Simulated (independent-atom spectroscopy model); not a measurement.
Model calculation of the refractive index n = 1 − δ + i β from Henke atomic scattering factors, independent atoms; the tables cover 30 eV to 30 keV.

The intended calculation: Ta₆V₃Fe₃C₂, density 12.396 g/cm³, photon energy 929.7 eV.

Question: This was typed. What does the program do?

```yaml
formula: Ta6V3Fe3C2
density: 12.396   # g/cm3
photon_energy: 0.9297   # eV
```

Answer: It refuses the input: photon energy outside the tables. The energy was typed in keV where eV is read. The sound input gives δ = 1.704e-03 and β = 7.125e-04.
